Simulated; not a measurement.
This is a known allotrope of Hf, reached from a generated start. Known forms of Hf include space group No. 194.

The end point of a relaxation of Hf. All values below come from PBE (plane waves to 420 eV, PAW, scalar-relativistic).

```xyz
1
Lattice="-1.7730 1.7730 1.7730 1.7730 -1.7730 1.7730 1.7730 1.7730 -1.7730" Properties=species:S:1:pos:R:3 pbc="T T T"
Hf     0.0000     0.0000     0.0000
```

Problem. Find the space group and the Wyckoff positions (tolerance 0.01 Å).

Solution. Space group Im-3m (No. 229); a = 3.546 Å, b = 3.546 Å, c = 3.546 Å, α = 90.00°, β = 90.00°, γ = 90.00°

```json
[
 {"atom": "Hf", "site": "2a", "symmetry": "m-3m", "x": "0.0000", "y": "0.0000", "z": "0.0000"}
]
```

This is the bcc (W type).

Problem. Give the shortest distances between elements (the closest pairs, up to four, under 3.6 Å).

Solution. Hf–Hf 3.07 Å.

```json
{
 "volume_per_atom": "22.29 Å³",
 "band_gap": "zero (metallic)",
 "Density of states at the Fermi level": "about 1.9 states/eV/atom (0.05 eV Fermi–Dirac broadening, 18×18×18 k-mesh)"
}
```

No spin polarisation in the result.

The run could not lose the symmetry of its start.
